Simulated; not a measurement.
# Cd3TeSe2: balancing the decomposition

Method: DFT PBE, scalar-relativistic, plane waves, PAW. All cells share a 420 eV cutoff and Γ-centred k meshes spaced at most about 0.3 Å⁻¹ (about 0.25 or finer for metals, 2π included). No spin polarisation.

The zero of energy is the elements' standard structures at the same level; no fitted shifts are applied.

Temperature and zero-point effects are left out. These runs have no spin–orbit coupling, which can matter for Te. The reference forms of Se and Te are held partly by dispersion forces, which this level lacks.

A trial structure of Cd3TeSe2 (reached from: SmAl3Pd2 type (P6/mmm); relaxed: space group P6/mmm (No. 191), a = 7.271 Å, c = 3.696 Å) has a formation energy of -0.069 eV/atom. At its composition the lowest mixture among the elements and 9 reference phases computed alike (others may be missing) consists of these:

```json
{"phase": "CdSe (F-43m)", "source": "Materials Project", "ΔE_f (eV/atom)": "-0.633"}
{"phase": "CdTe (F-43m)", "source": "COD", "ΔE_f (eV/atom)": "-0.464"}
```

Task: Write the balanced decomposition and find its energy per atom, per formula unit and per mole of formula units.

Result: Balancing Cd, Te and Se gives Cd3TeSe2 → 2 CdSe + CdTe. The left side holds 6 atoms, and the products take 4/6 (CdSe) and 2/6 (CdTe) of them. The mixture therefore lies at 4/6 × (-0.633) + 2/6 × (-0.464) = -0.577 eV/atom. The reaction energy is -0.577 − (-0.069) = -0.508 eV/atom. Times 6 atoms that is -3.048 eV per Cd3TeSe2, and times 96.485 it is -294 kJ per mole of Cd3TeSe2. Decomposition is downhill, so the trial structure is unstable against this mixture.
